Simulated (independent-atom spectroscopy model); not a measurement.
**BaNd₂CuO₅: electron backscattering and penetration**

Material: BaNd₂CuO₅, density 7.022 g/cm³ (from a DFT-relaxed cell). Monte Carlo simulation with 6000 electron tracks, free-atom Dirac elastic cross sections and the Joy-Luo stopping power; no straggling, secondaries or channelling.

Beam tilt 60° from the normal.

```
beam (keV)  backscatter coefficient  mean exit energy / beam energy  depth holding 99 % of tracks (nm)  median deposition depth (nm)  radius holding 90 % of exits (nm)
         2                     0.51                            0.74                                 36                           8.1                                 22
         5                     0.53                            0.77                                140                            33                                 82
        20                     0.57                            0.80                               1200                           320                                710
```

Run: 0.76 s of CPU time on 1 thread of Intel(R) Xeon(R) Processor @ 2.60GHz (shared host), peak memory 0.87 GiB.
